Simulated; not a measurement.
The cell whose phonons are given is a generated cell of Pt: the first start was made by placing the elements on the sites of a structure type, and the end was not matched to a known phase here, so it may be hypothetical. Known forms of Pt include space group No. 225.

Phonons of a relaxed structure of Pt by density-functional perturbation theory (low response-accuracy setting, no LO–TO term) at Γ and zone-boundary points with q components 0 or ½ of the primitive reciprocal vectors. Calculation: r2SCAN (plane waves to 500 eV, PAW, scalar-relativistic). Γ-centred k-mesh 20×20×10, Fermi–Dirac smearing 0.05 eV. The values are rounded to 5 cm⁻¹; in metals and narrow-gap cells they move by 10 % and more with mesh and smearing.

```
CELL_PARAMETERS angstrom
      2.73607     0.00000     0.00000
     -1.36803     2.36950     0.00000
      0.00000     0.00000     4.75345
ATOMIC_POSITIONS crystal
  Pt 0.33333 0.66667 0.25000
  Pt 0.66667 0.33333 0.75000
```

Space group P6₃/mmc (No. 194), hcp (Mg type).

```csv
q,wavenumbers (cm⁻¹; i marks imaginary)
Γ,"40i (×2), 0 (×3), 175"
"M (½, 0, 0)","65, 95, 100, 115, 170, 185"
"A (0, 0, ½)","25i (×4), 120 (×2)"
"L (½, 0, ½)","100 (×4), 180 (×2)"
```

It is dynamically unstable: imaginary modes at Γ (40i cm⁻¹), A (0, 0, ½) (25i cm⁻¹).

Following the mode at Γ (one member of a degenerate set): The pattern moves Pt by 1.00 (largest amplitude of each element, relative to the largest of all) and lowers the symmetry to Cmcm (No. 63) in a cell of 2 atoms. On relaxation it does not go back: it reaches I4/mmm (No. 139), AFLOW prototype A_tI2_139_a (A_a), 0.07 eV/atom below the parent; volume +0.4 %.

Pt has the tetragonal space group I4/mmm (No. 139), Pearson symbol tI2. Cell: a = b = 3.377 Å, c = 2.714 Å, α = β = γ = 90.00°. Pt on 2b is coordinated by 10 Pt at 2.714–2.746 Å and 4 Pt at 3.377 Å. (Neighbours: up to the widest gap in distance over summed covalent radii, below 1.35, at either atom.)
(The calculation used a cell of 1 atom; values per cell refer to that cell.)

Following the mode at A (0, 0, ½) (one member of a degenerate set): The pattern moves Pt by 1.00 (largest amplitude of each element, relative to the largest of all) and lowers the symmetry to Amm2 (No. 38) in a cell of 4 atoms. On relaxation it does not go back: it reaches I4/mmm (No. 139), AFLOW prototype A_tI2_139_a (A_a), 0.07 eV/atom below the parent; volume +0.4 %.

```cif
data_Pt2
_chemical_formula_sum 'Pt2'
_space_group_name_H-M_alt 'I4/mmm'
_space_group_IT_number 139
_space_group_name_Hall '-I 4 2'
_cell_length_a 3.37678
_cell_length_b 3.37678
_cell_length_c 2.71379
_cell_angle_alpha 90.000
_cell_angle_beta 90.000
_cell_angle_gamma 90.000
loop_
_atom_site_label
_atom_site_type_symbol
_atom_site_symmetry_multiplicity
_atom_site_Wyckoff_symbol
_atom_site_fract_x
_atom_site_fract_y
_atom_site_fract_z
_atom_site_occupancy
Pt1 Pt 2 b 0.00000 0.00000 0.50000 1
```
(The calculation used a cell of 1 atom; values per cell refer to that cell.)

No spin polarisation in the result.
